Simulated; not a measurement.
**LaTl, vacancy hop by nudged elastic band**

The command:

```bash
dft run input.yaml --threads 4 --pin off --max-ram 8192MiB --backend cpu --events-out ev --progress --plain --runs-dir out
```

Input:

```yaml
crystal:
  lattice:
    - [7.875622, 0.0, 0.0]
    - [0.0, 7.875622, 0.0]
    - [0.0, 0.0, 7.875622]
  atoms:
    - { symbol: Tl, position: [0.25029672, 0.25161874, 0.24891157] }
    - { symbol: La, position: [0.00175125, -0.00179539, -0.00174933] }
    - { symbol: Tl, position: [0.24964011, 0.24997755, 0.74820264] }
    - { symbol: La, position: [-0.00015999, 0.00190408, 0.49695747] }
    - { symbol: Tl, position: [0.25078005, 0.74643048, 0.24887692] }
    - { symbol: La, position: [0.0021465, 0.49988408, 0.00329162] }
    - { symbol: Tl, position: [0.25233446, 0.74886472, 0.75129263] }
    - { symbol: La, position: [0.00218729, 0.50162728, 0.49588137] }
    - { symbol: Tl, position: [0.74745694, 0.2463859, 0.24871011] }
    - { symbol: La, position: [0.4993661, 0.00089005, -0.00266606] }
    - { symbol: La, position: [0.50125514, -0.00192671, 0.50418089] }
    - { symbol: Tl, position: [0.75023432, 0.74451649, 0.24683939] }
    - { symbol: La, position: [0.49991905, 0.49753042, -0.00611147] }
    - { symbol: Tl, position: [0.74542293, 0.74749604, 0.74938907] }
    - { symbol: La, position: [0.49949997, 0.501977, 0.49968019] }
kpoints:
  mp_grid: { grid: [2, 2, 2] }
magnetization:
  spin_polarized: false
scf:
  occupations: { method: cold, width: 0.15 }
hamiltonian:
  pseudopotentials: { kind: paw }
  xc: pbe
basis:
  ecutwfc: 420
neb:
  images: 3
  relax_end_points: true
  climbing: true
  f_tol: 0.1
  max_iterations: 40
  order_check: false
  final_atoms:
    - { symbol: Tl, position: [0.25029672, 0.25161874, 0.24891157] }
    - { symbol: La, position: [0.00175125, -0.00179539, -0.00174933] }
    - { symbol: Tl, position: [0.24964011, 0.24997755, 0.74820264] }
    - { symbol: La, position: [-0.00015999, 0.00190408, 0.49695747] }
    - { symbol: Tl, position: [0.25078005, 0.74643048, 0.24887692] }
    - { symbol: La, position: [0.0021465, 0.49988408, 0.00329162] }
    - { symbol: Tl, position: [0.25233446, 0.74886472, 0.75129263] }
    - { symbol: La, position: [0.00218729, 0.50162728, 0.49588137] }
    - { symbol: Tl, position: [0.74991261, 0.24630626, -0.24703948] }
    - { symbol: La, position: [0.4993661, 0.00089005, -0.00266606] }
    - { symbol: La, position: [0.50125514, -0.00192671, 0.50418089] }
    - { symbol: Tl, position: [0.75023432, 0.74451649, 0.24683939] }
    - { symbol: La, position: [0.49991905, 0.49753042, -0.00611147] }
    - { symbol: Tl, position: [0.74542293, 0.74749604, 0.74938907] }
    - { symbol: La, position: [0.49949997, 0.501977, 0.49968019] }
```

Origin of the cell: a database entry, scaled a little.

The cell is 2×2×2 cells of LaTl with one Tl taken out; atom 9 (Tl) hops into the empty site, 3.90 Å away before the end points are relaxed. All atoms were shaken by about 0.02 Å first.

Output (shortened):

```
Warning: neb: disabling space-group detection — the band's intermediate images generally break the endpoint symmetry, so no spatial operation reduces the k-mesh or symmetrises the density, ex […]
Pseudopotentials: kind: paw
Pseudopotential: Tl, paw, valence charge 13, recommended cutoff 420 eV (normal), Tl.paw
Pseudopotential: La, paw, valence charge 11, recommended cutoff 420 eV (normal), La.paw
Functional definition: PBE
  exchange = pbe_x(kappa = kappa, mu = beta*pi^2/3)
  correlation = pbe_c(beta = beta)
parallel-image band execution: 3 concurrent image workers
NEB image 0
Crystal: 15 atoms, lattice volume = 488.489 Å³
Basis set: ecut = 420 eV, 9627 PW (Γ), exchange–correlation on 108×108×108 points (8 copies of the dense FFT grid, shifted against one another)
Bands: 108, of which v1, the nominal top of the filled ones, is band 90 counted from 1 (89 counted from 0)
[… 6 lines left out …]
Initial density: superposition of atomic densities (neutral atoms: chi_scale 0, normalization atom), corrected by the library's trained network
Functional: x = pbe(κ = 0.804, μ = 0.219515), c = pbe(β = 0.066725)
SCF iter   1: F=—  HF=-130114.992583 eV  Δρ=3.71e-3  dr2=3.23e-1
SCF iter   2: F=—  HF=-130114.954146 eV  S|Δr|=    0.00e0  Δρ=2.01e-3  dr2=1.02e-1  defer=34
SCF iter   3: F=—  HF=-130114.940491 eV  S|Δr|=    0.00e0  Δρ=3.95e-4  dr2=1.58e-3  defer=34
[… 2 lines left out …]
SCF iter   6: F=—  HF=-130114.940908 eV  S|Δr|=    0.00e0  Δρ=7.96e-6  dr2=8.16e-7  defer=34
SCF iter   7: F=—  HF=-130114.940908 eV  S|Δr|=    0.00e0  Δρ=3.11e-6  dr2=1.46e-7  defer=34
SCF iter   8: F=-130114.940908 eV  HF=-130114.940908 eV  S|Δr|=    0.00e0  Δρ=1.33e-6  dr2=1.57e-8
NEB iter   1: max|band force component| = 3.024e0 eV/Å  barrier→ = 4.8092 eV  barrier← = 4.8095 eV  Δτ_max = 0.2000 Å  (45 SCF iters)
NEB iter   2: max|band force component| = 1.144e0 eV/Å  barrier→ = 2.5946 eV  barrier← = 2.5949 eV  Δτ_max = 0.1978 Å  (30 SCF iters)
NEB iter   3: max|band force component| = 4.993e-1 eV/Å  barrier→ = 1.7995 eV  barrier← = 1.7999 eV  CI = image 2  Δτ_max = 0.1611 Å  (27 SCF iters)
NEB iter   4: max|band force component| = 1.499e-1 eV/Å  barrier→ = 1.7283 eV  barrier← = 1.7286 eV  CI = image 2  Δτ_max = 0.0274 Å  (24 SCF iters)
NEB iter   5: max|band force component| = 4.510e-2 eV/Å  barrier→ = 1.7204 eV  barrier← = 1.7207 eV  CI = image 2  Δτ_max = 0.0326 Å  (21 SCF iters)
NEB iter   6: max|band force component| = 6.658e-2 eV/Å  barrier→ = 1.7159 eV  barrier← = 1.7162 eV  CI = image 2  Δτ_max = 0.0000 Å  (7 SCF iters)
--- NEB band (5 images, 6 band iterations, 154 SCF iterations, 143 more in tests of the images' electronic states and relaxations of end points) ---
  forward barrier  = 1.715877 eV
  backward barrier = 1.716191 eV
  lagrangian_above_aufbau_ev (what the smearing adds, to first order; not taken off the barriers): saddle image +0.002139 eV, end points -0.007372 and -0.005721 eV
  climbing image's point = of an order that was not read
  energies are F+E_penalty+E_count in eV, relative to image 0
  image     s (Å)  Δ vs image 0  max|band force component| (eV/Å)
      0    0.0000      0.000000                                 —
      1    1.1918      0.624447                          6.425e-2
  *   2    2.3866      1.715877                          2.858e-2
      3    3.5805      0.625864                          6.658e-2
      4    4.7710     -0.000314                                 —
```

The converged band:

| image | path over all atoms (Å) | ΔF (eV) | Tl x | y | z (Å) |
| --- | --- | --- | --- | --- | --- |
| 0 | 0.00 | 0.000 | 5.65 | 1.95 | 1.96 |
| 1 | 1.19 | 0.624 | 5.86 | 1.96 | 1.18 |
| 2 | 2.39 | 1.716 | 5.91 | 1.96 | -0.01 |
| 3 | 3.58 | 0.626 | 5.96 | 1.96 | -1.20 |
| 4 | 4.77 | 0.000 | 6.16 | 1.93 | -1.98 |

Relaxed start, forces in eV/Å:

```xyz
15
Lattice="7.876 0.000 0.000 0.000 7.876 0.000 0.000 0.000 7.876" Properties=species:S:1:pos:R:3:forces:R:3 pbc="T T T" image=0
Tl    2.105    1.959    2.074   -0.001    0.001   -0.004
La    0.002    0.214   -0.006    0.007   -0.001    0.004
Tl    1.976    1.977    5.674    0.002   -0.001    0.006
La   -0.130    0.066    3.929    0.015   -0.009   -0.003
Tl    1.968    5.900    1.959   -0.004    0.000   -0.003
La   -0.005    3.708    0.004    0.008    0.002   -0.002
Tl    1.826    5.892    5.913    0.002    0.001    0.012
La   -0.139    3.858    3.919    0.014    0.010    0.000
Tl    5.653    1.946    1.964    0.008    0.000    0.003
La    3.941    0.044   -0.160   -0.005   -0.005    0.014
La    4.063   -0.087    4.072   -0.018    0.010   -0.018
Tl    5.923    5.906    1.836    0.008    0.000    0.001
La    3.949    3.879   -0.150   -0.005    0.003    0.014
Tl    6.157    5.899    6.113   -0.016   -0.002   -0.009
La    4.072    4.009    4.060   -0.016   -0.009   -0.017
```

Highest image (2), forces in eV/Å:

```xyz
15
Lattice="7.876 0.000 0.000 0.000 7.876 0.000 0.000 0.000 7.876" Properties=species:S:1:pos:R:3:forces:R:3 pbc="T T T" image=2
Tl    2.023    1.960    2.109   -0.012    0.003    0.015
La    0.278   -0.194    0.012   -0.028    0.014   -0.008
Tl    1.918    1.961    5.749    0.012    0.001   -0.014
La   -0.205    0.084    3.884    0.011    0.004    0.018
Tl    2.011    5.900    2.325   -0.013   -0.002    0.023
La    0.279    4.116    0.010   -0.023   -0.012   -0.007
Tl    1.930    5.900    5.533    0.013   -0.002   -0.024
La   -0.205    3.838    3.883    0.013   -0.004    0.018
Tl    5.908    1.963   -0.008   -0.001   -0.006    0.000
La    3.663   -0.194   -0.029    0.029    0.015    0.008
La    4.147    0.084    3.974   -0.012    0.005   -0.017
Tl    5.879    5.899    1.881   -0.009    0.000   -0.016
La    3.662    4.117   -0.027    0.023   -0.013    0.008
Tl    5.938    5.899    5.978    0.009    0.000    0.016
La    4.146    3.838    3.976   -0.013   -0.004   -0.019
```

Relaxed end, forces in eV/Å:

```xyz
15
Lattice="7.876 0.000 0.000 0.000 7.876 0.000 0.000 0.000 7.876" Properties=species:S:1:pos:R:3:forces:R:3 pbc="T T T" image=4
Tl    1.960    1.993    2.172    0.001    0.000   -0.004
La    0.001    0.041    0.143    0.003   -0.004   -0.005
Tl    1.837    1.962    5.789    0.012   -0.001    0.014
La   -0.105   -0.083    3.789   -0.006   -0.006    0.003
Tl    2.108    5.883    1.941    0.012    0.004   -0.002
La   -0.016    3.882    0.125   -0.002   -0.001   -0.006
Tl    1.982    5.896    5.902   -0.008    0.002   -0.003
La   -0.129    4.005    3.811   -0.002    0.006    0.001
Tl    6.157    1.930   -1.982   -0.005    0.000   -0.002
La    3.936    0.209   -0.003    0.000    0.010   -0.005
La    4.061    0.069    3.922    0.000   -0.006    0.003
Tl    5.669    5.901    1.759   -0.003   -0.002   -0.007
La    3.956    3.713   -0.020   -0.003   -0.009   -0.003
Tl    5.884    5.916    6.012    0.006   -0.004    0.008
La    4.082    3.853    3.937   -0.006    0.010    0.006
```

Barrier of this path: 1.72 eV forwards, 1.72 eV backwards, after 6 band iterations.

Caveats: no moments, though an odd count or open d shells may carry them; no spin-orbit coupling, though heavy elements are present; the k mesh is coarse if the cell is a metal; a small cell with a neutral vacancy and no spin, whose shape can make like sites unlike; the cell is held at a rescaled volume, and strain moves barriers; the hop was drawn among near neighbours and need not be the easiest path; few images and a loose tolerance, and neither the top nor the ends were tested for their order.

The run took 5.8 min on 4 threads of Arm Neoverse V1, with other jobs on the host, peak memory 2.4 GiB, from the program's own first density.
